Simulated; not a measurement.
YOF (space group R-3m)

```xyz
6
Lattice="1.8871 1.0895 6.2728 -1.8871 1.0895 6.2728 0.0000 -2.1790 6.2728" Properties=species:S:1:pos:R:3 pbc="T T T"
Y      0.0000     0.0000    13.9493
Y      0.0000     0.0000     4.8691
O      0.0000     0.0000    11.6961
O      0.0000     0.0000     7.1223
F      0.0000     0.0000     2.4492
F      0.0000     0.0000    16.3692
```

E(V) scan at fixed shape, V₀ the volume above. The atoms relax within the cell's symmetry.

All values below come from PBEsol (plane waves to 420 eV, PAW, scalar-relativistic). k mesh 10×10×10 (Γ-centred), Fermi-Dirac smearing 0.05 eV. The energy includes the smearing's −TS. Compression counts positive. With the shape held, the modulus is that of even scaling; a crystal free to change shape is softer. YOF is run without spin polarisation. YOF was relaxed with its symmetry unable to fall. ΔE is measured from the relaxed starting cell.

```csv
V (Å³/atom),ΔE (meV/atom)
11.607,70.8
11.865,43.5
12.123,23.5
12.381,10.0
12.639,2.4
12.897,0.0
13.155,2.2
13.413,8.6
13.671,withheld
13.929,31.7
14.187,47.6
```

**Question.** Fit a third-order Birch-Murnaghan form (E₀, V₀, B₀, B₀′ free) to the given rows and predict ΔE at V = 13.671.

**Answer.** Least squares on the 10 given rows: ΔE = E₀ + (9V₀B₀/16)·y²·[2 + (B₀′ − 4)y], y = (V₀/V)^(2/3) − 1, with V₀ = 12.897 Å³/atom, B₀ = 142.8 GPa (160.2 GPa = 1 eV/Å³; the term in eV is multiplied by 1000), B₀′ = 4.91, E₀ = 0.04 meV/atom; root-mean-square residual 0.06 meV/atom. At 13.671 the fit gives 18.5 meV/atom; the calculation gives 18.6 meV/atom, so the interpolation is off by -0.1 (-0.5 %). For the pressure the fit gives -7.2 GPa against the computed -7.2 GPa.

(A scan under strain: stresses follow from slopes of the energy per volume, elastic moduli from its curvatures.)
